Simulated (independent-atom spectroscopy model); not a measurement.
Simulated without chemical shifts from Dirac-Slater cross sections, dipole angular factors and TPP-2M paths; analyser transmission is flat. The TPP-2M gap parameter is set to 0, which shortens the paths if the solid is an insulator. At this photon energy non-dipole terms are ignored and TPP-2M is extrapolated. Listed are full shells bound by more than 14 eV, with kinetic energy above 150 eV and area above 1 % of the strongest (a doublet is listed only if both partners pass the cuts on binding and kinetic energy, and then whole if its stronger partner passes 1 %); Auger lines and the 2s levels of N, O and F are left out, and shallow levels are bands in real solids. Conditions: photon energy 9251.7 eV, 60° between source and analyser; density 8.836 g/cm³.

Q: Every element of the compound shows at least one peak. Which elements are present, and in what ratio?

```tsv
binding energy (eV)	relative intensity
18.1	2.6
20.7	2.1
32.7	1.5
42.2	0.93
69.7	1.1
83.3	6.2
106.4	3.7
136.9	2.4
141.7	2.0
147.0	3.7
226.4	5.3
237.9	4.1
400.9	10.2
412.2	21.1
434.3	16.5
463.4	6.1
498.0	3.3
532.0	6.0
563.4	5.9
643.5	31.3
761.9	18.1
891.8	15.4
1735.0	23.3
1793.0	17.6
2194.0	38.3
2469.0	21.5
2484.0	82.6
2586.0	63.1
2708.0	18.0
3066.0	100.0
3554.0	52.4
3851.0	37.9
4492.0	27.9
```

In this model the signal per atom, relative to the largest, is 1.00 for the peak at 3066.0, 0.766 for the peak at 2194.0, 0.557 for the peak at 4492.0, 0.0198 for the peak at 532.0.

A: ScTaPb₂O₆. Assignments: 18.1 Pb 5d5/2, 20.7 Pb 5d3/2, 32.7 Ta 5p3/2, 42.2 Ta 5p1/2, 69.7 Ta 5s, 83.3 Pb 5p3/2, 106.4 Pb 5p1/2, 136.9 Pb 4f7/2, 141.7 Pb 4f5/2, 147.0 Pb 5s, 226.4 Ta 4d5/2, 237.9 Ta 4d3/2, 400.9 Ta 4p3/2, 412.2 Pb 4d5/2, 434.3 Pb 4d3/2, 463.4 Ta 4p1/2, 498.0 Sc 2s, 532.0 O 1s, 563.4 Ta 4s, 643.5 Pb 4p3/2, 761.9 Pb 4p1/2, 891.8 Pb 4s, 1735.0 Ta 3d5/2, 1793.0 Ta 3d3/2, 2194.0 Ta 3p3/2, 2469.0 Ta 3p1/2, 2484.0 Pb 3d5/2, 2586.0 Pb 3d3/2, 2708.0 Ta 3s, 3066.0 Pb 3p3/2, 3554.0 Pb 3p1/2, 3851.0 Pb 3s, 4492.0 Sc 1s. Intensity over signal per atom gives Pb 100.0/1.00 ≈ 100, Ta 38.3/0.766 ≈ 50, Sc 27.9/0.557 ≈ 50, O 6.0/0.0198 ≈ 300, in the ratio 2 : 1 : 1 : 6.
